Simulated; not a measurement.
A comparison from first-principles data. A cold calorimeter or bolometer resolves small energies when its absorber holds little heat, and in an insulator that falls as (T/Θ)³.

The reference row is Si. A cube of 1 mm edge at 1 K; all rows have a gap at this level.

Computed with a plane-wave PAW program. Debye temperature: PBE, elastic tensor, Hill average; volume per atom, density: PBE, relaxed cell.

Runs started from generated or typed cells of the structure named: Si; AlN; 2H-SiC. Spin–orbit coupling is left out unless named.

| crystal | Debye temperature (K) | V (Å³/atom) | density (g/cm³) |
|---|---|---|---|
| LiNbO3 | 522 | 10.90 | 4.51 |
| Si (diamond type), reference | 630 | 20.46 | 2.28 |
| AgI (wurtzite) | 108 | 36.42 | 5.35 |
| AlN (wurtzite) | 921 | 10.65 | 3.20 |
| 2H-SiC | 1140 | 10.50 | 3.17 |

Working rules: C per volume = 1944 J/(K·mol)(T/Θ)³/(0.6022 V) = 3228 (T/Θ)³/V; thermodynamic noise = √(k_B T² C_total); relative noise = noise/noise_ref.

Q: From the table, find C, noise and relative noise for AlN.

A: 
C = 3228 × (1/921)³/10.65 = 3.880e-7 J/K per cm³; noise: 1 × √(1.3806×10⁻²³ × 3.880e-7 × 0.00100)/1.602×10⁻¹⁹ = 456.9 eV; relative noise: 456.9/582.6 = 0.78.

Q: Rank all rows by relative noise, lowest first.

A: The same steps for every row:

| crystal | C (J/K per cm³) | noise (eV) | noise (relative) |
|---|---|---|---|
| LiNbO3 | 2.082e-6 | 1058 | 1.82 |
| Si (diamond type), reference | 6.310e-7 | 582.6 | 1.00 |
| AgI (wurtzite) | 7.036e-5 | 6152 | 10.6 |
| AlN (wurtzite) | 3.880e-7 | 456.9 | 0.78 |
| 2H-SiC | 2.075e-7 | 334.1 | 0.57 |

By relative noise (lowest first): 2H-SiC (0.57 ± 0.053), AlN (0.78 ± 0.072), Si (1.00 ± 0.092), LiNbO3 (1.82 ± 0.17), AgI (10.6 ± 0.97). The ± follows from allowances picked for this note (Debye temperature 6 %, volume per atom 4 %), carried to first order and added in quadrature, each row's own inputs moving alone; ≈ joins neighbours closer than their two ± added in quadrature. 2 of the 4 others clearly beat the reference on this figure.

Θ comes from averaged elastic constants. Free carriers, two-level defects, nuclear spins and metal films add heat capacity that the Debye law lacks. Where several phases of a formula are at hand, those over 0.1 eV/atom above the lowest were not drawn (by r²SCAN where it compared them, else by the largest value; a layered or molecular lowest phase counts only with a dispersion term); other phases could lie lower still. The rows are a sample and no shortlist: familiar crystals first, some related and some not, whatever their agreement with measurement; tables with many equal figures were not kept. Limits of the draw: gap over 1 eV but for Si, Ge and GaAs, no magnets; for moduli and speeds, an anisotropy index under 2.5, no layered crystals; no unfamiliar magnets, and cubic perovskites only if shown or known to be stable. As a rule kept out of such tables: 4f compounds, open-shell compounds run without a Hubbard term, cells found unstable in the tests at hand, cells close to a higher symmetry, and runs set to a pressure or over 12 % in volume from the crystal's fullest run.
